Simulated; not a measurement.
Relaxed-ion elastic tensor of Li2S (anti-fluorite, Fm-3m) in GPa (Voigt order), the unnamed program at the LDA level (PAW); density 1.77 g/cm³, 14.38 Å³ per atom.

```
92.4  22.9  22.9   0.0   0.0   0.0
22.9  92.4  22.9   0.0   0.0   0.0
22.9  22.9  92.4   0.0   0.0   0.0
 0.0   0.0   0.0  37.6   0.0   0.0
 0.0   0.0   0.0   0.0  37.6   0.0
 0.0   0.0   0.0   0.0   0.0  37.6
```

**Question.** Is the crystal mechanically stable?

**Answer.** Yes: the smallest eigenvalue of C is 37.6 GPa.

**Question.** Work out the Voigt, Reuss and Hill averages.

**Answer.** K_V = 46.1, K_R = 46.1, K_H = 46.1; G_V = 36.4, G_R = 36.4, G_H = 36.4 GPa.

**Question.** Give Young's modulus, Poisson's ratio, Pugh's ratio and the universal anisotropy index.

**Answer.** E = 9KG/(3K + G) = 86.5 GPa; ν = 0.19; K/G = 1.27 (brittle by the Pugh limit of 1.75); A_U = 5G_V/G_R + K_V/K_R − 6 = 0.01.

**Question.** Estimate the sound speeds and the Debye temperature.

**Answer.** v_l = √((K + 4G/3)/ρ) = 7320 m/s, v_t = √(G/ρ) = 4540 m/s, mean 5000 m/s; Θ = (h/k)(3n/4πV)^(1/3) v_m = 612 K.

**Question.** Give the Zener ratio and Young's modulus along [100], [110] and [111].

**Answer.** A = 2C44/(C11 − C12) = 1.08; 1/E = S11 − 2(S11 − S12 − S44/2)Γ with Γ = 0, 1/4, 1/3 gives 83.3, 87.2, 88.6 GPa.

**Question.** Solve the Christoffel equation for the three sound speeds along [100], [110], [111].

**Answer.** Eigenvalues of C_ijkl n_j n_l equal ρv². In km/s, slowest first: [100] 4.61, 4.61, 7.23; [110] 4.43, 4.61, 7.34; [111] 4.49, 4.49, 7.37.

The LDA relaxation kept the symmetry of its start; phonons on a q-mesh show no instability.

Potentials: the later of the program's two PAW sets.
